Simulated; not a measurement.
Values for one crystal, relaxed and computed with plane-wave PAW PBE; other levels are named.

Volume per atom: 10.82 Å³
Band gap: 3.79 eV (smallest direct gap 3.82 eV)
Conduction-band minimum: at Γ
Electron effective mass, band 2 of 2 at the edge: 1.1 along x, 0.62 along z (mₑ)
Electron effective mass, band 1 of 2 at the edge: 2.5 along x, 0.62 along z (mₑ)
Hole effective mass: 1.5, 2.7, 10.0 mₑ (principal values)
Formation energy from the elements (no fitted shifts): -2.70 eV/atom

Which compound is it?
A) LiTaO3, R3c (Li on 6a, Ta on 6a, O on 18b)
B) La2O3, La2O3 or Ni2Al3 type
C) AlZnInO4, R3m (Pearson symbol hR7)
D) NiO, nearly rock salt

A, LiTaO3, R3c (Li on 6a, Ta on 6a, O on 18b)

Symmetry was held in the PBE relaxation. No spin polarisation was allowed. The references are the lowest solids computed at this level, not always the standard phases (solids in place of the gases). Spin–orbit coupling is left out wherever it is not named.

Potentials: the earlier of the program's two PAW sets.
